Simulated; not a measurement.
MgBr₂ (CdI2 type), relaxed with PBE (plane waves, PAW): a = 3.8832 Å, b = 3.8832 Å, c = 7.2724 Å, α = 90.00°, β = 90.00°, γ = 120.00°.

| Quantity | Value |
|---|---|
| gap (eV) | 4.47 |
| ΔH_f (eV/atom) | -1.51 |

### Question
The same phase is relaxed and computed with r²SCAN+D4 in the same code. What are the cell and these values now?

### Answer
a = b = 3.8356 Å, c = 6.3422 Å, α = β = 90.00°, γ = 120.00°.

gap (eV): 5.22
ΔH_f (eV/atom): -1.72

Relaxed far from the usual cell of the phase: MgBr2, CdI2 type with PBE. Standing as an ambient phase not checked: MgBr2, CdI2 type. Weakly bound layers, chains or molecules computed without a dispersion correction, so cells and soft constants are ill determined: MgBr2, CdI2 type with PBE. All cells were relaxed under the symmetry of their starts (and spin orders); stability against distortions was not tested throughout. Spin–orbit coupling is left out wherever it is not named.

Potentials: the later of the program's two PAW sets.

The program is a plane-wave DFT code.

Formation energies count from the lowest solids of the elements computed at the same level, not from gases.
